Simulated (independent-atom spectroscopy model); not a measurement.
Electron backscattering and penetration of Dy₂Ga₃Co

Material: Dy₂Ga₃Co, density 8.5 g/cm³ (from a DFT-relaxed cell). Monte Carlo simulation with 6000 electron tracks, free-atom Dirac elastic cross sections and the Joy-Luo stopping power; no straggling, secondaries or channelling.

Beam tilt 70° from the normal.

| beam (keV) | backscatter coefficient | mean exit energy / beam energy | depth holding 99 % of tracks (nm) | median deposition depth (nm) | radius holding 90 % of exits (nm) |
| --- | --- | --- | --- | --- | --- |
| 3 | 0.62 | 0.79 | 54 | 11 | 32 |
| 7 | 0.63 | 0.82 | 190 | 44 | 110 |
| 15 | 0.65 | 0.83 | 620 | 160 | 350 |

Run: 0.55 s of CPU time on 1 thread of Intel(R) Xeon(R) Processor @ 2.60GHz (shared host), peak memory 0.87 GiB.
